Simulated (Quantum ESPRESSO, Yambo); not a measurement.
A free-standing WSe₂ monolayer (symmetry P-6m2, slab cell 16.3 Å high): one geometry, one set of norm-conserving PBE (stringent potentials; Quantum ESPRESSO, 104 Ry, scalar-relativistic) orbitals, self-energies from Yambo (6×6×1 Γ-centred k mesh, bands 20 to 122 and a 6 Ry block in the screening, 122 bands in G with the Bruneval-Gonze terminator, plasmon pole fitted at 27.2 eV, slab-truncated Coulomb interaction, stochastic integration of W near q = 0).

```csv
level,"gap K → (0.167, 0.167) (eV)",direct gap at K (eV)
PBE (Quantum ESPRESSO),1.65,1.67
exchange only (Hartree-Fock self-energy on PBE orbitals),(withheld),(withheld)
"G0W0@PBE, plasmon pole",2.31,2.45
```

**Question.** Fill in the missing entries.

**Answer.** 
- exchange only (Hartree-Fock self-energy on PBE orbitals), gap K → (0.167, 0.167) (eV): 5.99
- exchange only (Hartree-Fock self-energy on PBE orbitals), direct gap at K (eV): 6.35

Bare exchange has no screening and gives the widest gap.

Convergence of the G0W0 settings was not tested.

Spin-orbit coupling is not included.

Geometry relaxed with PBE+D3(BJ); primitive cell a = 3.287 Å, b = 3.287 Å, c = 16.300 Å, α = 90.00°, β = 90.00°, γ = 120.00°.
